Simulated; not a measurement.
The following input was run with an electronic-structure code.

```yaml
crystal:
  lattice:
    - [4.298822669, 0.0, 0.0]
    - [-2.1494113345, 3.8158349252, -0.043433456]
    - [0.0, -0.0820741792, 6.949989149]
  atoms:
    - { symbol: Cd, position: [0.6678983484, 0.3357966868, 0.5045391787] }
    - { symbol: Cd, position: [0.0274611543, 0.0549223086, -0.0111107634] }
    - { symbol: Te, position: [0.0075115229, 0.0150230459, 0.624113436] }
    - { symbol: S, position: [0.6304623143, 0.2609246187, 0.1304581486] }
basis:
  ecutwfc: 420
kpoints:
  mp_grid: { grid: [12, 12, 6] }
hamiltonian:
  xc: pbe
scf:
  occupations: { method: gaussian, width: 0.1 }
output:
  forces: true
  stress: true
  eigenvalues: true
```

It can be run as
```bash
dft run input.yaml --threads 1 --pin off --backend cpu --events-out ev --progress --plain --runs-dir out  # memory cap (--max-ram) not shown
```

Method: DFT PBE, scalar-relativistic, plane waves, PAW.

Abridged output (final results; tables in files aren't shown):

```
SCF 1 converged in 7 iterations: F = -24392.158622 eV  dr2 = 2.47e-8
SCF converged after 7 iterations
Free energy (F): -24392.158622 eV
Harris-Foulkes:  -24392.158622 eV  (|F-HF|=1.83e-8)
Internal energy: -24392.158622 eV  (E = F + TS)
E sigma→0 (E₀):  -24392.158622 eV
Fermi energy:    8.321837 eV
--- Per-component energies (eV) ---
  E_band       = -1284.520666
  E_kinetic    = 1300.686220
  E_local      = -9682.459440  (includes V_loc(G=0)·N_el)
  E_nonlocal   = -214.820989
  E_hartree    = 4707.006866
  E_xc         = -576.658493
  E_vxc        = -637.258251  (∫ρ·V_xc dr)
  E_paw        = -13429.077863  (= ΣΔE_a)
  E_vpaw       = -1464.682040  (= ΣTr[D̂ρ^β])
  E_aug_tail   = -0.000158  (compensation charges beyond the density's cutoff)
  E_ewald      = -6496.834765
  E_smearing   =  0.000000  (= −TS)
--- Forces (eV/Å), atoms counted from 1 ---
  atom   1  Cd     0.00000000     0.44113937    -1.42344991
  atom   2  Cd     0.00000000    -0.35677635     2.12746128
  atom   3  Te     0.00000000    -0.71399164    -0.97769922
  atom   4  S      0.00000000     0.62963087     0.27368462
--- Stress (GPa, compression-positive) ---
        8.837126       0.000000       0.000000
        0.000000       4.542934       0.257845
        0.000000       0.257845       9.439762
  P = ⅓ Tr σ = 7.6066 GPa (76.066 kbar)
--- Band table (eV; the first three rows and the last of 242) ---
  k-point 0: bands = ["-94.4629", "-94.2114", "-55.5574", "-55.5443", "-55.4905", "-55.3209", "-55.2960", "-55.2259", "-28.5699", "-28.5533", "-28.5498", "-28.5364", "-28.5339", "-4.4131", "-3.9358", "-0.8558", "-0.8142", "-0.7042", "-0.4915", "-0.3934", "-0.3606", "-0.1941", "-0.1776", "-0.1031", "0.2317", "3.0072", "6.3490", "7.0722", "7.5025", "7.6385", "7.7941", "8.8496", "9.9955", "12.8362", "12.9793", "13.5929", "13.9440"]
  k-point 1: bands = ["-94.4629", "-94.2114", "-55.5574", "-55.5443", "-55.4905", "-55.3209", "-55.2960", "-55.2259", "-28.5699", "-28.5533", "-28.5498", "-28.5364", "-28.5339", "-4.3822", "-3.9640", "-0.8549", "-0.8152", "-0.6914", "-0.4902", "-0.3950", "-0.3639", "-0.2063", "-0.1769", "-0.1031", "0.1308", "3.2845", "6.3974", "6.9678", "7.1375", "7.5060", "7.7211", "9.4003", "10.0333", "12.8073", "13.0333", "13.3456", "13.8321"]
  k-point 2: bands = ["-94.4629", "-94.2114", "-55.5574", "-55.5443", "-55.4905", "-55.3209", "-55.2960", "-55.2259", "-28.5699", "-28.5533", "-28.5498", "-28.5364", "-28.5339", "-4.3004", "-4.0405", "-0.8530", "-0.8174", "-0.6529", "-0.4877", "-0.3963", "-0.3705", "-0.2712", "-0.1732", "-0.1031", "-0.0175", "3.9625", "6.0431", "6.5118", "7.1113", "7.5088", "7.5588", "10.0675", "10.1600", "12.7336", "13.0329", "13.1511", "13.6529"]
  k-point 241: bands = ["-94.4629", "-94.2114", "-55.5576", "-55.5443", "-55.4905", "-55.3209", "-55.2960", "-55.2261", "-28.5692", "-28.5541", "-28.5499", "-28.5356", "-28.5339", "-3.9846", "-3.7416", "-0.6634", "-0.6306", "-0.5354", "-0.4319", "-0.3834", "-0.2871", "-0.2036", "-0.1195", "0.1871", "0.2639", "3.1005", "3.4745", "5.2606", "5.9300", "6.3823", "6.6236", "11.0035", "11.4810", "12.1847", "12.8451", "13.9748", "14.2068"]
```

The calculation finished and met its thresholds.

Run time: the PBE single point behind this (4 atoms in its input) took 75 s of wall time on one thread (processor not recorded). The program was a development build.
